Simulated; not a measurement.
TiRh (L1₀ or tetragonal B2, space group No. 123) under volume change, the unnamed program at the PBE level (PAW), shape and atoms relaxed at each volume.

```csv
V (Å³/atom),E − E(relaxed) (meV/atom),P (GPa)
13.635,85.2,22.03
14.084,35.7,13.46
14.534,8.4,6.19
14.983,0.0,0.01
15.433,7.6,-5.24
15.882,28.7,-9.69
16.332,61.3,-13.46
```

Problem. What does a third-order Birch–Murnaghan fit give for V₀, B₀ and B′?

Solution. V₀ = 14.98 Å³/atom, B₀ = 189 GPa, B′ = 4.4.

Space group P4/mmm (L1₀ or tetragonal B2). The workflow started from a Materials Project entry (that database holds measured and hypothetical structures alike); the Crystallography Open Database files this formula in space group No. 123, but the cells were not matched. Whether it is the stable phase at ambient conditions was not checked. The PBE relaxation kept the symmetry of its start; of distortions, only those at the zone centre were tested. No spin polarisation was allowed.

Potentials: the later of the program's two PAW sets.
